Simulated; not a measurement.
ZrO$_{2}$ in space group P4_2/nmc (No. 137; Zr on 2a, O on 4d) at seven volumes, plane-wave PAW PBEsol, shape and atoms relaxed at each. One row is withheld.

```csv
V (Å³/atom),P (GPa),gap on the k-mesh (eV)
10.089,22.53,3.85
10.421,13.54,3.94
10.754,6.11,3.99
11.087,0.00,4.01
11.419,-4.96,3.99
11.752,-8.93,3.97
12.084,?,?
```

**Question.** Fit the shown pressures and predict the withheld one.

**Answer.** P = (3/2)B₀(x^(7/2) − x^(5/2))[1 + (3/4)(B′ − 4)(x − 1)] with x = (V₀/V)^(2/3). Least squares on the six rows gives V₀ = 11.088 Å³/atom, B₀ = 182 GPa, B′ = 5.74. At V = 12.084, x = 0.9443 and P = -12.22 GPa. The run itself gave -12.02 GPa.

**Question.** Do the same for the gap.

**Answer.** A parabola in y = ln(V/V₀) gives E_g = 4.01 + (0.2)y + (-16)y² eV; at y = 0.0860 that is 3.91 eV. The run gave 3.97 eV, so the parabola does not carry over to this volume; the edges may move to other bands or points.

This is a known high-temperature phase of the composition, computed here without temperature, at the pressures in the table. The PBEsol relaxation kept the symmetry of its start; its stability against distortions is not shown here. No spin polarisation was allowed. Spin–orbit coupling is left out wherever it is not named.

Potentials: the later of the program's two PAW sets.
